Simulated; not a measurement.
Task: InPd (CsCl type, Pm-3m) is relaxed with the unnamed program at the PBE level (PAW). What lattice parameters of the conventional cell result?

Result: a = 3.305 Å.

Symmetry was held in the PBE relaxation. No spin polarisation was allowed.

Potentials: the earlier of the program's two PAW sets.
